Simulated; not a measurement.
# CaF$_{3}$, a known structure type with other elements, at an estimated volume

```yaml
crystal:
  lattice:
    - [6.27924, 0.00000, 0.00000]
    - [0.00000, 6.85182, 0.00000]
    - [0.00000, 0.00000, 4.47464]
  atoms:
    - { symbol: F, position: [0.02690, 0.25000, 0.90100] }
    - { symbol: F, position: [0.47310, 0.75000, 0.40100] }
    - { symbol: F, position: [0.52690, 0.25000, 0.59900] }
    - { symbol: F, position: [0.97310, 0.75000, 0.09900] }
    - { symbol: F, position: [0.16460, 0.06330, 0.36750] }
    - { symbol: F, position: [0.33540, 0.93670, 0.86750] }
    - { symbol: F, position: [0.66460, 0.43670, 0.13250] }
    - { symbol: F, position: [0.83540, 0.56330, 0.63250] }
    - { symbol: F, position: [0.83540, 0.93670, 0.63250] }
    - { symbol: F, position: [0.66460, 0.06330, 0.13250] }
    - { symbol: F, position: [0.33540, 0.56330, 0.86750] }
    - { symbol: F, position: [0.16460, 0.43670, 0.36750] }
    - { symbol: Ca, position: [0.36724, 0.25000, 0.05376] }
    - { symbol: Ca, position: [0.13276, 0.75000, 0.55376] }
    - { symbol: Ca, position: [0.86724, 0.25000, 0.44624] }
    - { symbol: Ca, position: [0.63276, 0.75000, 0.94624] }
```

Single point with PBE, no spin polarisation. Cutoff 420 eV, PAW datasets, 5×5×7 Γ-centred k mesh, cold filling (width 0.1408 eV).

Task: What does the stress say?

Result: The pressure is 9.4 GPa (compression positive), so with the atoms held at these fractions the cell would first expand. The principal stresses 6.3, 9.4, 12.5 GPa differ, so its shape would change too.

Task: What do density and ELF say about some of the short contacts?

Result: F–Ca at 2.24 Å: least valence density 0.30 e/Å³ and ELF 0.08 there. F–F at 2.54 Å: least valence density 0.13 e/Å³ and ELF 0.04 there. These are pseudo-fields; inside the PAW spheres they differ from the all-electron ones.

Task: Metal or insulator?

Result: It is a metal, with about 28 states/eV a cell as the mean within 0.25 eV of the Fermi level, mostly F p (99 %).

Task: What is the formation energy?

Result: -2.70 eV an atom against the elements' usual phases (free molecules for gases, crystals otherwise, with no correction for O₂ or N₂), so it is bound against them; other compounds may still compete. Relaxing would lower it.

Task: Where is the largest force?

Result: The largest is on F11 (and as large on other atoms): 0.35 eV/Å, components (-0.22, -0.25, -0.10). It makes 82° with the line to a nearest neighbour, Ca14 at 2.29 Å.

Task: Give the Bader charges.

Result: Bader charges in e: Ca +1.65, F -0.55. In the mean Ca gives up most and F takes most.

Origin: a known structure type with other elements, at an estimated volume, so it need not be a known compound. Caveats: many states at the Fermi level without spin polarisation, so a magnetic state may lie lower.

Run time: the run behind this (16 atoms in its input) needed 94 s of wall time on one thread (processor not recorded). The command was `dft run input.yaml --threads 1 --pin off --max-ram 2560MiB --backend cpu --events-out ev --progress --plain --runs-dir out`. The program was a development build.
